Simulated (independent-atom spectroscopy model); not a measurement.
Calculated thin-foil intensities (RBEB ionisation, xraylib yields and rates) for an ideal detector. Only a fixed set of main lines is modelled (Kα, Kβ; from Sc Lℓ, Lη, Lα, Lβ1-4,6,15, Lγ1-3; from Gd Mα and Mβ, which are rough), and Siegbahn partners within 80 eV are merged at their weighted mean. Lines under 0.5 % are left out. Conditions: 200 keV beam, spectrum up to 20 keV.

Question: Every element of the compound shows at least one peak. Which elements are present, and in what ratio?

```
energy (keV)  relative intensity
       2.253                 3.8
       2.382                 1.1
       2.558               100.0
       2.683                36.2
       2.755                 8.3
       2.763                0.68
       2.836                 5.5
       2.965                 2.0
       3.045                 3.4
       3.181                 1.4
       3.272                 1.1
       3.443                90.7
       3.663                38.4
       3.734                16.0
       3.792                0.69
       3.905                10.7
       4.121                 1.7
       4.132                 4.6
       4.289                 1.7
       4.376                 3.2
       4.529                0.53
       4.649                43.2
       4.730                0.53
       4.838                43.7
       5.042                19.2
       5.062                 2.9
       5.143                 4.5
       5.263                19.3
       5.276                 2.9
       5.363                 4.5
       5.384                 7.1
       5.613                 7.1
       5.792                 3.2
       6.054                 3.2
       6.069                 1.7
       6.335                 1.7
      19.150                13.5
      19.279                25.6
```

In this model the signal per atom, relative to the largest, is 1.00 for the peak at 2.558, 0.907 for the peak at 3.443, 0.864 for the peak at 4.649, 0.874 for the peak at 4.838.

Answer: LaCeSn₂Ru₂. Assignments: 2.253 Ru Lℓ, 2.382 Ru Lη, 2.558 Ru Lα1,2, 2.683 Ru Lβ1, 2.755 Ru Lβ3,4, 2.763 Ru Lβ6, 2.836 Ru Lβ2,15, 2.965 Ru Lγ1, 3.045 Sn Lℓ, 3.181 Ru Lγ2,3, 3.272 Sn Lη, 3.443 Sn Lα1,2, 3.663 Sn Lβ1, 3.734 Sn Lβ3,4, 3.792 Sn Lβ6, 3.905 Sn Lβ2,15, 4.121 La Lℓ, 4.132 Sn Lγ1, 4.289 Ce Lℓ, 4.376 Sn Lγ2,3, 4.529 La Lη, 4.649 La Lα1,2, 4.730 Ce Lη, 4.838 Ce Lα1,2, 5.042 La Lβ1, 5.062 La Lβ4, 5.143 La Lβ3, 5.263 Ce Lβ1, 5.276 Ce Lβ4, 5.363 Ce Lβ3, 5.384 La Lβ2,15, 5.613 Ce Lβ2,15, 5.792 La Lγ1, 6.054 Ce Lγ1, 6.069 La Lγ2,3, 6.335 Ce Lγ2,3, 19.150 Ru Kα2, 19.279 Ru Kα1. Intensity over signal per atom gives Ru 100.0/1.00 ≈ 100, Sn 90.7/0.907 ≈ 100, La 43.2/0.864 ≈ 50, Ce 43.7/0.874 ≈ 50, in the ratio 2 : 2 : 1 : 1.
